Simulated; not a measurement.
# Is this Mn2C stable against decomposition?

Method: DFT PBE, scalar-relativistic, plane waves, PAW. All cells share a 420 eV cutoff and Γ-centred k meshes spaced about 0.3 Å⁻¹ or finer (0.25 for metals, 2π included). Spin is collinear.

Formation energies are uncorrected and refer to the elements' standard structures at the same level.

Temperature and zero-point effects are left out. The reference form of C is held partly by dispersion forces, which this level lacks. Another magnetic order may lie lower.

The competitors are the elements and 4 reference phases of this chemical system (from databases or known types: Mn23C6, Mn3C, Mn5C2, Mn7C3), relaxed at the same level; other known phases may be missing.

The candidate was reached from: a cell proposed by chemical analogy.

Space group Pnnm (No. 58). a = 4.423 Å, b = 4.709 Å, c = 2.839 Å, α = 90.00°, β = 90.00°, γ = 90.00°
```csv
atom,site,symmetry,x,y,z
Mn,4g,..m,0.7511,0.1557,0.5000
C,2a,..2/m,0.5000,0.5000,0.5000
```

Question: Where does it stand against these competitors?

Answer: Not stable. Its formation energy is -0.030 eV/atom. The lowest competing mixture at this composition is this:

```tsv
phase	space group	source	share of atoms	ΔE_f (eV/atom)
C	-	element	0.1594	-0.0002
Mn23C6	Fm-3m (No. 225)	Materials Project	0.8406	-0.082
```

The lowest database cell of C (-0.0002) lies slightly below the reference, hence the non-zero entry.

The mixture lies at -0.069 eV/atom, and the candidate lies 39 meV/atom above it (38 meV/atom from unrounded values). The candidate matches no cell in the subsets of the Crystallography Open Database and the Materials Project at hand. Such a margin is small enough for a metastable phase. Phonons aren't part of this comparison. It has the anti-CaCl2 type. It carries parallel moments up to 1.7 μB, with smaller opposite ones on C.
